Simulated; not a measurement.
BaC2S2N2 in space group C2/c (No. 15; Ba on 4e, C on 8f, S on 8f, N on 8f), the unnamed program at the PBE level (PAW), all energies at zero smearing, with the estimated change up to a 700 eV cutoff added, with one set of potentials and settings (totals compare only within such a set). Cell of 14 atoms (2 Ba, 4 C, 4 S, 4 N): -18053.866 eV.

| element | reference phase | E (eV/atom) |
|---|---|---|
| Ba | Im-3m, 1 atoms in the cell | -5949.5401 |
| C | P6_3/mmc, 4 atoms in the cell | -250.9479 |
| S | Fddd, 32 atoms in the cell | -902.0599 |
| N | Pa-3, 8 atoms in the cell | -384.0325 |

Formation energy per atom, worked out: (-18053.866 − 2×(-5949.5401) − 4×(-250.9479) − 4×(-902.0599) − 4×(-384.0325))/14 = -0.473 eV/atom (-46 kJ per mol of atoms), at 0 K, without zero-point energy or fitted corrections.

The first step of the workflow began from a Materials Project structure, measured or hypothetical; the Crystallography Open Database files this formula in space group No. 15, but the cells were not matched. Its standing as an ambient phase is unchecked. The cell was relaxed with PBE under the symmetry of its start; whether a distortion lowers the energy is not shown. The references are the lowest solids computed at this level, not always the standard phases (solids in place of the gases). Spin–orbit coupling is left out wherever it is not named.

Potentials: the later of the program's two PAW sets.
